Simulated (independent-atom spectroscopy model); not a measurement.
Calculated thin-foil intensities (RBEB ionisation, xraylib yields and rates) for an ideal detector. Only a fixed set of main lines is modelled (Kα, Kβ; from Sc Lℓ, Lη, Lα, Lβ1-4,6,15, Lγ1-3; from Gd Mα and Mβ, which are rough), and Siegbahn partners within 80 eV are merged at their weighted mean. Lines under 0.5 % are left out. Conditions: 120 keV beam, spectrum up to 20 keV.

Q: Which composition gives this spectrum?

```
energy (keV)  relative intensity
       0.678                 2.2
       0.693                0.60
       0.776                25.6
       0.791                 7.3
       0.866                 1.4
       0.957                0.77
       1.098                14.7
       1.125                 6.7
       1.193                0.82
       1.348               100.0
       1.388                35.4
       5.943                 3.5
       6.716                80.9
       6.790                0.92
       6.925                28.2
       7.471                 6.7
       7.526                35.5
       7.635                0.81
       7.649                 3.8
       7.653                 9.3
       7.910                13.7
       8.757                 6.2
       9.072                 3.9
       9.243                12.2
      10.263                 1.7
```

In this model the signal per atom, relative to the largest, is 0.846 for the peak at 6.925, 0.882 for the peak at 1.098, 1.00 for the peak at 1.348.

A. Ho₂Ga₉Co₃
B. Ho₆GaCo₂
C. HoGaCo
D. HoGa₂Co₃

A: B. Assignments: 0.678 Co Lℓ, 0.693 Co Lη, 0.776 Co Lα1,2, 0.791 Co Lβ1, 0.866 Co Lβ3,4, 0.957 Ga Lℓ, 1.098 Ga Lα1,2, 1.125 Ga Lβ1, 1.193 Ga Lβ3,4, 1.348 Ho Mα1,2, 1.388 Ho Mβ, 5.943 Ho Lℓ, 6.716 Ho Lα1,2, 6.790 Ho Lη, 6.925 Co Kα1,2, 7.471 Ho Lβ4, 7.526 Ho Lβ1, 7.635 Ho Lβ6, 7.649 Co Kβ1,3, 7.653 Ho Lβ3, 7.910 Ho Lβ2,15, 8.757 Ho Lγ1, 9.072 Ho Lγ2,3, 9.243 Ga Kα1,2, 10.263 Ga Kβ1,3. Intensity over signal per atom gives Co 28.2/0.846 ≈ 33, Ga 14.7/0.882 ≈ 17, Ho 100.0/1.00 ≈ 100, in the ratio 2 : 1 : 6.
